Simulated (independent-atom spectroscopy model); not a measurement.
# Electron backscattering and penetration of K₂SeO₄

Material: K₂SeO₄, density 3.102 g/cm³ (from a DFT-relaxed cell). Monte Carlo simulation with 6000 electron tracks, free-atom Dirac elastic cross sections and the Joy-Luo stopping power; no straggling, secondaries or channelling.

Beam tilt 30° from the normal.

```
beam (keV)  backscatter coefficient  mean exit energy / beam energy  depth holding 99 % of tracks (nm)  median deposition depth (nm)  radius holding 90 % of exits (nm)
         5                     0.27                            0.66                                280                            90                                170
        10                     0.27                            0.66                                870                           270                                550
        50                     0.27                            0.66                              13000                          4300                               8700
```

Run: 1.8 s of CPU time on 1 thread of Intel(R) Xeon(R) Processor @ 2.60GHz (shared host), peak memory 0.87 GiB.
